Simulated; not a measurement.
Geometry optimisation: input, command and trajectory.

```yaml
crystal:
  lattice:
    - [3.6012580914, 0.0, 0.0]
    - [-1.8006290457, 3.1187809928, 0.0]
    - [0.0, 0.0, 20.7629538171]
  atoms:
    - { symbol: Rb, position: [0.3333333333, 0.6666666667, 0.928] }
    - { symbol: Rb, position: [0.6666666667, 0.3333333333, 0.428] }
    - { symbol: Rb, position: [0.6666666667, 0.3333333333, 0.072] }
    - { symbol: Rb, position: [0.3333333333, 0.6666666667, 0.572] }
    - { symbol: Zr, position: [0.0, 0.0, 0.25] }
    - { symbol: Zr, position: [0.0, 0.0, 0.75] }
    - { symbol: O, position: [0.0, 0.0, 0.5] }
    - { symbol: O, position: [0.0, 0.0, 0.0] }
    - { symbol: O, position: [0.3333333333, 0.6666666667, 0.365] }
    - { symbol: O, position: [0.6666666667, 0.3333333333, 0.865] }
    - { symbol: O, position: [0.6666666667, 0.3333333333, 0.635] }
    - { symbol: O, position: [0.3333333333, 0.6666666667, 0.135] }
basis:
  ecutwfc: 420
kpoints:
  mp_grid: { grid: [6, 6, 1] }
hamiltonian:
  xc: pbe
scf:
  occupations: { method: gaussian, width: 0.1 }
  lower_state_search: "off"
output:
  forces: true
  stress: true
  eigenvalues: true
relax:
  adjacent_minimum: "off"
  f_tol: 0.04
  max_steps: 70
  cell: { stress_tol: 0.4 }
```

```bash
dft run input.yaml --threads 1 --pin off --max-ram 2560MiB --backend cpu --events-out ev --progress --plain --runs-dir out
```

The calculation used DFT PBE, scalar-relativistic, plane waves, PAW.

Of 13 frames 10 are shown, positions in Å and forces in eV/Å; the SCF threshold varies from step to step. Steps run on the plane waves of an earlier cell, with a Pulay correction in the pressure. The basis is chosen afresh for the last frame, the zero of the energies, and at times for earlier ones too; energy and pressure can step there, also at an unchanged geometry. Where two frames share a geometry here, they differ by under 2 meV/atom and 0.3 GPa.

```xyz
12
Lattice="3.6013 0.0000 0.0000 -1.8006 3.1188 0.0000 0.0000 0.0000 20.7630" Properties=species:S:1:pos:R:3:forces:R:3 pbc="T T T" step=1 free_energy_over_end_meV_per_atom=1756.16 pressure_GPa=0.03
Rb    0.0000    2.0792   19.2680    0.0000    0.0000    0.4714
Rb    1.8006    1.0396    8.8865    0.0000    0.0000    0.4714
Rb    1.8006    1.0396    1.4949    0.0000    0.0000   -0.4714
Rb    0.0000    2.0792   11.8764    0.0000    0.0000   -0.4714
Zr    0.0000    0.0000    5.1907    0.0000    0.0000    0.0000
Zr    0.0000    0.0000   15.5722    0.0000    0.0000    0.0000
O     0.0000    0.0000   10.3815    0.0000    0.0000    0.0000
O     0.0000    0.0000    0.0000    0.0000    0.0000    0.0000
O     0.0000    2.0792    7.5785    0.0000    0.0000   -4.5442
O     1.8006    1.0396   17.9600    0.0000    0.0000   -4.5442
O     1.8006    1.0396   13.1845    0.0000    0.0000    4.5442
O     0.0000    2.0792    2.8030    0.0000    0.0000    4.5442
12
Lattice="3.6182 0.0000 0.0000 -1.8091 3.1334 0.0000 0.0000 0.0000 20.4194" Properties=species:S:1:pos:R:3:forces:R:3 pbc="T T T" step=2 free_energy_over_end_meV_per_atom=1431.01 pressure_GPa=-2.83
Rb    0.0000    2.0890   18.9462    0.0000    0.0000    0.0253
Rb    1.8091    1.0445    8.7365    0.0000    0.0000    0.0253
Rb    1.8091    1.0445    1.4732    0.0000    0.0000   -0.0253
Rb    0.0000    2.0890   11.6829    0.0000    0.0000   -0.0253
Zr    0.0000    0.0000    5.1048    0.0000    0.0000    0.0000
Zr    0.0000    0.0000   15.3145    0.0000    0.0000    0.0000
O     0.0000    0.0000   10.2097    0.0000    0.0000    0.0000
O     0.0000    0.0000    0.0000    0.0000    0.0000    0.0000
O     0.0000    2.0890    7.2614    0.0000    0.0000   -4.8315
O     1.8091    1.0445   17.4711    0.0000    0.0000   -4.8315
O     1.8091    1.0445   13.1580    0.0000    0.0000    4.8315
O     0.0000    2.0890    2.9483    0.0000    0.0000    4.8315
12
Lattice="3.6141 0.0000 0.0000 -1.8071 3.1299 0.0000 0.0000 0.0000 19.6605" Properties=species:S:1:pos:R:3:forces:R:3 pbc="T T T" step=4 free_energy_over_end_meV_per_atom=763.05 pressure_GPa=-5.38
Rb    0.0000    2.0866   18.2124    0.0000    0.0000   -0.4021
Rb    1.8071    1.0433    8.3821    0.0000    0.0000   -0.4021
Rb    1.8071    1.0433    1.4481    0.0000    0.0000    0.4021
Rb    0.0000    2.0866   11.2784    0.0000    0.0000    0.4021
Zr    0.0000    0.0000    4.9151    0.0000    0.0000    0.0000
Zr    0.0000    0.0000   14.7454    0.0000    0.0000    0.0000
O     0.0000    0.0000    9.8303    0.0000    0.0000    0.0000
O     0.0000    0.0000    0.0000    0.0000    0.0000    0.0000
O     0.0000    2.0866    6.6223    0.0000    0.0000   -4.6966
O     1.8071    1.0433   16.4525    0.0000    0.0000   -4.6966
O     1.8071    1.0433   13.0383    0.0000    0.0000    4.6966
O     0.0000    2.0866    3.2080    0.0000    0.0000    4.6966
12
Lattice="3.5813 0.0000 0.0000 -1.7906 3.1015 0.0000 0.0000 0.0000 19.4316" Properties=species:S:1:pos:R:3:forces:R:3 pbc="T T T" step=5 free_energy_over_end_meV_per_atom=473.34 pressure_GPa=-4.68
Rb    0.0000    2.0676   17.9769    0.0000    0.0000   -0.5324
Rb    1.7906    1.0338    8.2611    0.0000    0.0000   -0.5324
Rb    1.7906    1.0338    1.4547    0.0000    0.0000    0.5324
Rb    0.0000    2.0676   11.1705    0.0000    0.0000    0.5324
Zr    0.0000    0.0000    4.8579    0.0000    0.0000    0.0000
Zr    0.0000    0.0000   14.5737    0.0000    0.0000    0.0000
O     0.0000    0.0000    9.7158    0.0000    0.0000    0.0000
O     0.0000    0.0000    0.0000    0.0000    0.0000    0.0000
O     0.0000    2.0676    6.3623    0.0000    0.0000   -3.9135
O     1.7906    1.0338   16.0781    0.0000    0.0000   -3.9135
O     1.7906    1.0338   13.0693    0.0000    0.0000    3.9135
O     0.0000    2.0676    3.3535    0.0000    0.0000    3.9135
12
Lattice="3.5274 0.0000 0.0000 -1.7637 3.0549 0.0000 0.0000 0.0000 19.4557" Properties=species:S:1:pos:R:3:forces:R:3 pbc="T T T" step=6 free_energy_over_end_meV_per_atom=246.28 pressure_GPa=-2.54
Rb    0.0000    2.0366   17.9652    0.0000    0.0000   -0.6214
Rb    1.7637    1.0183    8.2374    0.0000    0.0000   -0.6214
Rb    1.7637    1.0183    1.4905    0.0000    0.0000    0.6214
Rb    0.0000    2.0366   11.2183    0.0000    0.0000    0.6214
Zr    0.0000    0.0000    4.8639    0.0000    0.0000    0.0000
Zr    0.0000    0.0000   14.5917    0.0000    0.0000    0.0000
O     0.0000    0.0000    9.7278    0.0000    0.0000    0.0000
O     0.0000    0.0000    0.0000    0.0000    0.0000    0.0000
O     0.0000    2.0366    6.1875    0.0000    0.0000   -2.5201
O     1.7637    1.0183   15.9153    0.0000    0.0000   -2.5201
O     1.7637    1.0183   13.2682    0.0000    0.0000    2.5201
O     0.0000    2.0366    3.5404    0.0000    0.0000    2.5201
12
Lattice="3.3326 0.0000 0.0000 -1.6663 2.8861 0.0000 0.0000 0.0000 21.5071" Properties=species:S:1:pos:R:3:forces:R:3 pbc="T T T" step=8 free_energy_over_end_meV_per_atom=8.67 pressure_GPa=1.06
Rb    0.0000    1.9241   19.7145    0.0000    0.0000    0.1277
Rb    1.6663    0.9620    8.9609    0.0000    0.0000    0.1277
Rb    1.6663    0.9620    1.7926    0.0000    0.0000   -0.1277
Rb    0.0000    1.9241   12.5462    0.0000    0.0000   -0.1277
Zr    0.0000    0.0000    5.3768    0.0000    0.0000    0.0000
Zr    0.0000    0.0000   16.1303    0.0000    0.0000    0.0000
O     0.0000    0.0000   10.7536    0.0000    0.0000    0.0000
O     0.0000    0.0000    0.0000    0.0000    0.0000    0.0000
O     0.0000    1.9241    6.5387    0.0000    0.0000    0.5045
O     1.6663    0.9620   17.2923    0.0000    0.0000    0.5045
O     1.6663    0.9620   14.9684    0.0000    0.0000   -0.5045
O     0.0000    1.9241    4.2149    0.0000    0.0000   -0.5045
12
Lattice="3.2963 0.0000 0.0000 -1.6481 2.8546 0.0000 0.0000 0.0000 22.3198" Properties=species:S:1:pos:R:3:forces:R:3 pbc="T T T" step=9 free_energy_over_end_meV_per_atom=2.40 pressure_GPa=-0.26
Rb    0.0000    1.9031   20.4979    0.0000    0.0000    0.0833
Rb    1.6481    0.9515    9.3380    0.0000    0.0000    0.0833
Rb    1.6481    0.9515    1.8219    0.0000    0.0000   -0.0833
Rb    0.0000    1.9031   12.9818    0.0000    0.0000   -0.0833
Zr    0.0000    0.0000    5.5799    0.0000    0.0000    0.0000
Zr    0.0000    0.0000   16.7398    0.0000    0.0000    0.0000
O     0.0000    0.0000   11.1599    0.0000    0.0000    0.0000
O     0.0000    0.0000    0.0000    0.0000    0.0000    0.0000
O     0.0000    1.9031    6.7894    0.0000    0.0000   -0.3129
O     1.6481    0.9515   17.9493    0.0000    0.0000   -0.3129
O     1.6481    0.9515   15.5303    0.0000    0.0000    0.3129
O     0.0000    1.9031    4.3704    0.0000    0.0000    0.3129
12
Lattice="3.3083 0.0000 0.0000 -1.6542 2.8651 0.0000 0.0000 0.0000 22.1218" Properties=species:S:1:pos:R:3:forces:R:3 pbc="T T T" step=10 free_energy_over_end_meV_per_atom=0.60 pressure_GPa=0.28
Rb    0.0000    1.9101   20.3253    0.0000    0.0000   -0.0017
Rb    1.6542    0.9550    9.2644    0.0000    0.0000   -0.0017
Rb    1.6542    0.9550    1.7965    0.0000    0.0000    0.0017
Rb    0.0000    1.9101   12.8574    0.0000    0.0000    0.0017
Zr    0.0000    0.0000    5.5305    0.0000    0.0000    0.0000
Zr    0.0000    0.0000   16.5914    0.0000    0.0000    0.0000
O     0.0000    0.0000   11.0609    0.0000    0.0000    0.0000
O     0.0000    0.0000    0.0000    0.0000    0.0000    0.0000
O     0.0000    1.9101    6.7204    0.0000    0.0000    0.0077
O     1.6542    0.9550   17.7813    0.0000    0.0000    0.0077
O     1.6542    0.9550   15.4014    0.0000    0.0000   -0.0077
O     0.0000    1.9101    4.3405    0.0000    0.0000   -0.0077
12
Lattice="3.3060 0.0000 0.0000 -1.6530 2.8630 0.0000 0.0000 0.0000 22.2506" Properties=species:S:1:pos:R:3:forces:R:3 pbc="T T T" step=12 free_energy_over_end_meV_per_atom=0.21 pressure_GPa=0.04
Rb    0.0000    1.9087   20.4490    0.0000    0.0000    0.0107
Rb    1.6530    0.9543    9.3237    0.0000    0.0000    0.0107
Rb    1.6530    0.9543    1.8016    0.0000    0.0000   -0.0107
Rb    0.0000    1.9087   12.9269    0.0000    0.0000   -0.0107
Zr    0.0000    0.0000    5.5626    0.0000    0.0000    0.0000
Zr    0.0000    0.0000   16.6879    0.0000    0.0000    0.0000
O     0.0000    0.0000   11.1253    0.0000    0.0000    0.0000
O     0.0000    0.0000    0.0000    0.0000    0.0000    0.0000
O     0.0000    1.9087    6.7544    0.0000    0.0000   -0.0106
O     1.6530    0.9543   17.8796    0.0000    0.0000   -0.0106
O     1.6530    0.9543   15.4962    0.0000    0.0000    0.0106
O     0.0000    1.9087    4.3709    0.0000    0.0000    0.0106
12
Lattice="3.3060 0.0000 0.0000 -1.6530 2.8630 0.0000 0.0000 0.0000 22.2506" Properties=species:S:1:pos:R:3:forces:R:3 pbc="T T T" step=13 free_energy_over_end_meV_per_atom=0.00 pressure_GPa=0.06
Rb    0.0000    1.9087   20.4490    0.0000    0.0000    0.0104
Rb    1.6530    0.9543    9.3237    0.0000    0.0000    0.0104
Rb    1.6530    0.9543    1.8016    0.0000    0.0000   -0.0104
Rb    0.0000    1.9087   12.9269    0.0000    0.0000   -0.0104
Zr    0.0000    0.0000    5.5626    0.0000    0.0000    0.0000
Zr    0.0000    0.0000   16.6879    0.0000    0.0000    0.0000
O     0.0000    0.0000   11.1253    0.0000    0.0000    0.0000
O     0.0000    0.0000    0.0000    0.0000    0.0000    0.0000
O     0.0000    1.9087    6.7544    0.0000    0.0000   -0.0103
O     1.6530    0.9543   17.8796    0.0000    0.0000   -0.0103
O     1.6530    0.9543   15.4962    0.0000    0.0000    0.0103
O     0.0000    1.9087    4.3709    0.0000    0.0000    0.0103
```

The start puts this composition into another compound's structure type, which needn't suit it. At the end the space group is P6_3/mmc (tolerance 0.05 Å).

Time: 100 s on 1 thread of Arm Neoverse V1 (shared host), peak memory 0.5 GiB.

The k mesh is coarse.